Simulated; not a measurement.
hypothetical GeS$_{2}$ (2H-MoS2 type, space group P6_3/mmc)

```yaml
crystal:
  lattice:
    - [3.42050, 0.00000, 0.00000]
    - [-1.71025, 2.96224, 0.00000]
    - [0.00000, 0.00000, 10.54354]
  atoms:
    - { symbol: Ge, position: [0.33333, 0.66667, 0.25000] }
    - { symbol: Ge, position: [0.66667, 0.33333, 0.75000] }
    - { symbol: S, position: [0.33333, 0.66667, 0.60508] }
    - { symbol: S, position: [0.66667, 0.33333, 0.10508] }
    - { symbol: S, position: [0.66667, 0.33333, 0.39492] }
    - { symbol: S, position: [0.33333, 0.66667, 0.89492] }
```

The slice is a (0001) plane (indices of the conventional cell) through the point (0.333, 0.667, 0.895) (fractional), spanned by u = [110] and v = [1 -1 0] in vectors of this cell: u (3.42 Å) and v (5.92 Å, at 90° to u). It covers one period; positions are fractions (u, v).

These are PBEsol (plane waves to 420 eV, PAW, scalar-relativistic) values and carry that method's errors. k mesh 16×16×5. Inside the PAW spheres the values are not all-electron values, and peaks at nuclei hang on which shells count as valence. GeS2 was placed on the 2H-MoS2 prototype; in this space group it isn't among the measured cells at hand, so it is a hypothetical phase, unless it forms under other conditions. GeS2 was relaxed with its symmetry unable to fall.

Sketch the electron localisation function (ELF) on this plane as a map.


```
|xxx@@%=. .=%@@xx|
|xx@@@#=. .=#@@@x|
|@@@@%*:. .:*%@@@|
|@@@%*-.   .-*%@@|
|%%#*-.     .-*#%|
|*+=:.       .:=+|
|:..   .:::.   ..|
|    .:=+++=:.   |
|   .-*#%%%#*-.  |
|  .=*%@@@@@%*=. |
|  :*%@@@@@@@%*: |
| .=#@@%xxx%@@#=.|
| .=%@@xxxxx@@%=.|
| .+%@@xxxxx@@%+.|
| .=%@@xxxxx@@%=.|
| .=#@@@xxx@@@#=.|
| .:*%@@@@@@@%*:.|
|  .-*%@@@@@%*-. |
|   .-*#%%%#*-.  |
|    .:=+*+=:.   |
|::.   ..:..   .:|
|++=:.       .:=+|
|%%#*-.     .-*#%|
|@@@%*=.   .=*%@@|
|@@@@%*:   :*%@@@|
|xx%@@#=. .=#@@%x|
|xxx@@%=. .=%@@xx|
|xxx@@%+. .+%@@xx|
```
Scale: ten equal steps from 0.03 (start of ' ') to 0.87 (end of '@'), in the order ' .:-=+*#%@'. Values: electron localisation function (ELF). The map has 16 points along u (one character each, u = 0 at the left) and 28 along v (v = 0 in the bottom row). Points within 0.5 Å of a nucleus are blanked (x), as the pseudised field means little there.
